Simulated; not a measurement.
Input:

CoPtO2:
Space group R-3m, hexagonal axes (No. 166); a = b = 2.821 Å, c = 17.803 Å, α = β = 90.00°, γ = 120.00°

```
atom  site  symmetry       x       y       z
----  ----  --------  ------  ------  ------
Pt      3a       -3m  0.0000  0.0000  0.0000
Co      3b       -3m  0.0000  0.0000  0.5000
O       6c        3m  0.0000  0.0000  0.1123
```
(The calculation used a cell of 4 atoms; values per cell refer to that cell.)

This is the r²SCAN-relaxed structure.

Task: All from the unnamed program at the r²SCAN level (PAW), unless another level is named. Estimate the electronic character.

Result: metallic (no gap).

Task: Give the density of states at the Fermi level.

Result: 0.09 states/eV per atom (mean over ±0.08 eV).

Task: Predict the formation energy from the elements (no fitted shifts).

Result: -1.06 eV/atom.

The cell was relaxed with r²SCAN under the symmetry of its start. The workflow began spin-polarised and lost its moments. No Hubbard U is applied. The compound may be a true metal, but semilocal functionals without U, or a wrong spin order, can also close a gap. The references are the lowest solids computed at this level, not always the standard phases (solids in place of the gases). Scalar-relativistic: spin–orbit coupling is off unless named, which matters more the heavier the elements.

Potentials: the later of the program's two PAW sets.
